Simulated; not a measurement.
## Fields on a plane of PbI2 (CdI2 type)

```
CELL_PARAMETERS angstrom
      4.56033     0.00000     0.00000
     -2.28016     3.94936     0.00000
      0.00000     0.00000     7.05571
ATOMIC_POSITIONS crystal
  Pb 0.00000 0.00000 0.00000
  I  0.33333 0.66667 0.26664
  I  0.66667 0.33333 0.73336
```

The slice is a (1 -1 0 0) plane (indices of the conventional cell) through the point (0.333, 0.667, 0.267) (fractional), spanned by u = [110] and v = [001] in vectors of this cell: u (4.56 Å) and v (7.06 Å, at 90° to u). It covers one period; positions are fractions (u, v).

Atoms on it: I at (0.00, 0.00).

Calculation: r2SCAN+rVV10 (plane waves to 500 eV, PAW, scalar-relativistic). k mesh 8×8×5. Near the nuclei the fields are pseudised (PAW); where an atom keeps semicore shells as valence, they peak there. PbI2 was relaxed with its symmetry unable to fall. Spin-orbit coupling is left out, though I and Pb are heavy. The PAW data are the program's earlier set.

```
v \ u   0.00   0.15   0.31   0.46   0.62   0.77   0.92
-----  -----  -----  -----  -----  -----  -----  -----
0.90   0.039  0.060  0.013  0.002  0.004  0.035  0.052
0.80   0.030  0.016  0.003  0.007  0.004  0.007  0.026
0.70   0.005  0.003  0.003  0.007  0.005  0.002  0.004
0.60   0.002  0.003  0.005  0.005  0.005  0.004  0.003
0.50   0.002  0.005  0.015  0.027  0.022  0.009  0.003
0.40   0.001  0.004  0.014  0.028  0.022  0.008  0.002
0.30   0.002  0.002  0.004  0.008  0.007  0.003  0.002
0.20   0.022  0.014  0.004  0.002  0.002  0.008  0.020
0.10   0.036  0.063  0.017  0.003  0.007  0.040  0.050
0.00   0.001  0.040  0.029  0.004  0.010  0.064  0.001
```

Values: density of the highest valence band (whole band, smooth part) in e/Å³. 

| v \ u | 0.00 | 0.15 | 0.31 | 0.46 | 0.62 | 0.77 | 0.92 |
|---|---|---|---|---|---|---|---|
| 0.90 | 0.077 | 0.037 | 0.009 | 0.025 | 0.017 | 0.010 | 0.070 |
| 0.80 | 0.011 | 0.006 | 0.024 | 0.050 | 0.039 | 0.011 | 0.008 |
| 0.70 | 0.008 | 0.014 | 0.032 | 0.041 | 0.039 | 0.022 | 0.009 |
| 0.60 | 0.009 | 0.012 | 0.016 | 0.013 | 0.015 | 0.014 | 0.010 |
| 0.50 | 0.005 | 0.006 | 0.007 | 0.007 | 0.007 | 0.006 | 0.005 |
| 0.40 | 0.004 | 0.004 | 0.006 | 0.007 | 0.007 | 0.005 | 0.004 |
| 0.30 | 0.006 | 0.006 | 0.006 | 0.006 | 0.006 | 0.006 | 0.006 |
| 0.20 | 0.014 | 0.010 | 0.006 | 0.005 | 0.005 | 0.008 | 0.013 |
| 0.10 | 0.005 | 0.014 | 0.007 | 0.005 | 0.005 | 0.011 | 0.009 |
| 0.00 | 0.026 | 0.026 | 0.007 | 0.009 | 0.007 | 0.015 | 0.028 |

Values: density of the lowest conduction band (whole band as if filled, smooth part) in e/Å³.
